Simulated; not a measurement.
Input:

Input:
```yaml
crystal:
  lattice:
    - [3.4335109455, 0.0, 0.0]
    - [-1.7167554728, 2.973507703, 0.0]
    - [0.0, 0.0, 11.1268233827]
  atoms:
    - { symbol: Tl, position: [0.0, 0.0, 0.0] }
    - { symbol: Tl, position: [0.0, 0.0, 0.5] }
    - { symbol: Tl, position: [0.3333333333, 0.6666666667, 0.25] }
    - { symbol: Tl, position: [0.6666666667, 0.3333333333, 0.75] }
kpoints:
  mp_grid: { grid: [14, 14, 4] }
  band_path:
    path:
      - [[0.0, 0.0, 0.0], [0.5, 0.0, 0.0], [0.3333333333, 0.3333333333, 0.0], [0.0, 0.0, 0.0], [0.0, 0.0, 0.5], [0.5, 0.0, 0.5], [0.3333333333, 0.3333333333, 0.5], [0.0, 0.0, 0.5]]  # Γ-M-K-Γ-A-L-H-A
      - [[0.5, 0.0, 0.5], [0.5, 0.0, 0.0]]  # L-M
      - [[0.3333333333, 0.3333333333, 0.5], [0.3333333333, 0.3333333333, 0.0]]  # H-K
    npoints: 12
basis: { xc_grid: 2 }
hamiltonian:
  xc: pbesol
  pseudopotentials: { kind: paw }
scf:
  n_extra_bands: 8
  convergence: { dr2_threshold: 0.0000000001 }
  occupations: { method: gaussian, width: 0.1 }
checkpoint: { write: metal.run }
output:
  forces: true
  stress: true
  eigenvalues: true
  cutoff_correction: 700 eV
  dos:
    e_range: [-15.0, 12.0]
    de: 0.05
    nscf_kmesh: { grid: [21, 21, 6] }
    projected: { site_lists: { cell: [Tl] } }
```

Output (shortened):

```
Pseudopotential: Tl, paw, valence charge 13
Functional definition: PBEsol
Crystal: 4 atoms, lattice volume = 113.600 Å³
Basis set: ecut = 420 eV, 2209 PW (Γ), exchange–correlation on 48×48×150 points (8 copies of the dense FFT grid, shifted against one another)
Bands: 34, of which v1, the nominal top of the filled ones, is band 26 counted from 1 (25 counted from 0)
Symmetry: 24 space group operations
Space group: P63/mmc (ITA 194), of the structure as read, at distance tolerance 4.8e-5 Å
k-points: 72 of 784
SCF iter   1: F=—  HF=-45182.663336 eV  |F-HF|=—  |Δ(HF+E_count)|=         —  Δρ=2.59e-3  dr2=1.02e-2  ethr=1.77e-3  ⟨swp⟩=6.8  Hψ=11000  notcnv=0  defer=10
preconditioner: auto → Kerker (q_TF=auto, 2.395 Å⁻¹)
SCF iter   2: F=—  HF=-45182.656950 eV  |F-HF|=—  |Δ(HF+E_count)|=   6.39e-3  Δρ=1.17e-3  dr2=2.71e-3  ethr=1.96e-5  ⟨swp⟩=2.6  Hψ=4778  notcnv=0  defer=15
SCF iter   3: F=—  HF=-45182.656080 eV  |F-HF|=—  |Δ(HF+E_count)|=   8.71e-4  Δρ=3.54e-4  dr2=2.82e-4  ethr=5.21e-6  ⟨swp⟩=2.3  Hψ=3808  notcnv=0  defer=15
SCF iter   4: F=—  HF=-45182.656029 eV  |F-HF|=—  |Δ(HF+E_count)|=   5.06e-5  Δρ=5.45e-5  dr2=1.07e-5  ethr=5.43e-7  ⟨swp⟩=2.7  Hψ=3781  notcnv=0  defer=15
SCF iter   5: F=—  HF=-45182.656024 eV  |F-HF|=—  |Δ(HF+E_count)|=   5.30e-6  Δρ=1.88e-5  dr2=4.75e-7  ethr=2.07e-8  ⟨swp⟩=2.0  Hψ=2579  notcnv=0  defer=15
SCF iter   6: F=—  HF=-45182.656026 eV  |F-HF|=—  |Δ(HF+E_count)|=   2.13e-6  Δρ=4.01e-6  dr2=4.73e-8  ethr=9.13e-10  ⟨swp⟩=2.7  Hψ=4060  notcnv=0  defer=15
SCF iter   7: F=—  HF=-45182.656026 eV  |F-HF|=—  |Δ(HF+E_count)|=   8.16e-9  Δρ=1.29e-6  dr2=2.31e-9  ethr=9.10e-11  ⟨swp⟩=3.0  Hψ=4184  notcnv=0  defer=15
SCF iter   8: F=-45182.656026 eV  HF=-45182.656026 eV  |F-HF|=7.28e-12  |Δ(HF+E_count)|=  4.15e-10  Δρ=2.70e-7  dr2=6.82e-11  ethr=1.00e-12  ⟨swp⟩=6.2  Hψ=11148  notcnv=0
SCF 1 converged in 8 iterations: F = -45182.656026 eV  dr2 = 6.82e-11
NSCF: frozen V_eff on 111 k-points
NSCF: frozen V_eff on 192 k-points
SCF converged after 8 iterations
Free energy (F): -45182.656026 eV
Harris-Foulkes:  -45182.656026 eV  (|F-HF|=7.28e-12)
Internal energy: -45182.646163 eV  (E = F + TS)
E sigma→0 (E₀):  -45182.651095 eV
Entropy (-TS):   -0.009863 eV (-2.466 meV/atom)
Estimated correction to a cutoff of 700 eV: -0.004994 eV
Fermi energy:    10.274342 eV
--- Per-component energies (eV) ---
  E_band       = 29.314104
  E_kinetic    = 1334.828184
  E_local      = -3484.509357  (includes V_loc(G=0)·N_el)
  E_nonlocal   = 1276.526441
  E_hartree    = 1283.270487
  E_xc         = -915.538454
  E_vxc        = -569.403453  (∫ρ·V_xc dr)
  E_paw        = -40069.980376  (= ΣΔE_a)
  E_vpaw       = -1094.668860  (= ΣTr[D̂ρ^β])
  E_aug_tail   = 0.000137  (compensation charges beyond the density's cutoff)
  E_ewald      = -4607.396286
  E_core_change = 0.153060  (= ΣΔE_core)
  E_smearing   = -0.009863  (= −TS)
  E_closure    = 0.000000  (closes the sum)
  Σ components = -45182.656026   (vs F -45182.656026, Δ=0.00e0)
  [band-id]    e_kinetic+e_local+e_nonlocal+2·e_hartree+e_vxc+e_vpaw+e_augmentation_tail = 29.314066   (vs E_band 29.314104, Δ=-3.79e-5)
--- Forces (eV/Å), atoms counted from 1 ---
  atom   1  Tl     0.00000000     0.00000000     0.00000000
  atom   2  Tl     0.00000000     0.00000000     0.00000000
  atom   3  Tl     0.00000000     0.00000000     0.00000000
  atom   4  Tl     0.00000000     0.00000000     0.00000000
  max |Σ_I F_I| component: 2.31e-18 eV/Å
--- Stress (GPa, compression-positive) ---
       -0.001064       0.000000       0.000000
        0.000000      -0.001064       0.000000
        0.000000       0.000000      -0.004169
  P = ⅓ Tr σ = -0.0021 GPa (-0.021 kbar)
--- Band table (eV; the first three rows and the last of 72) ---
  k-point 0: bands = ["-1.4565", "-1.3302", "-1.3125", "-1.2452", "-1.2452", "-1.2292", "-1.2234", "-1.2234", "-1.1712", "-1.1712", "-1.1560", "-1.1560", "-1.0120", "-1.0120", "-0.8895", "-0.8895", "-0.8451", "-0.8451", "-0.7098", "-0.7098", "0.2139", …
  k-point 1: bands = ["-1.4458", "-1.3717", "-1.2761", "-1.2361", "-1.2361", "-1.2323", "-1.2168", "-1.2168", "-1.1824", "-1.1824", "-1.1688", "-1.1688", "-0.9958", "-0.9958", "-0.9204", "-0.9204", "-0.8087", "-0.8087", "-0.7230", "-0.7230", "0.2989", …
  k-point 2: bands = ["-1.4156", "-1.4156", "-1.2461", "-1.2461", "-1.2144", "-1.2144", "-1.2144", "-1.2144", "-1.1914", "-1.1914", "-1.1914", "-1.1914", "-0.9608", "-0.9608", "-0.9608", "-0.9608", "-0.7594", "-0.7594", "-0.7594", "-0.7594", "0.5598", …
  k-point 71: bands = ["-1.4290", "-1.4290", "-1.3072", "-1.3072", "-1.1933", "-1.1933", "-1.1526", "-1.1526", "-1.0543", "-1.0543", "-1.0221", "-1.0221", "-0.9424", "-0.9424", "-0.8856", "-0.8856", "-0.7459", "-0.7459", "-0.6977", "-0.6977", "5.7387", …
```

Cost: very roughly 50 core-seconds on shared cores.

Space group P6_3/mmc (dhcp (α-La type)). The first step of the workflow began from a Materials Project structure, measured or hypothetical. Its sites differ from those of the usual phase in this space group: another stacking or structure type. The cell was relaxed with PBEsol under the symmetry of its start; whether a distortion lowers the energy is not shown. Scalar-relativistic: spin–orbit coupling is off unless named, which matters more the heavier the elements.

Potentials: the later of the program's two PAW sets.

The program is a plane-wave DFT code.
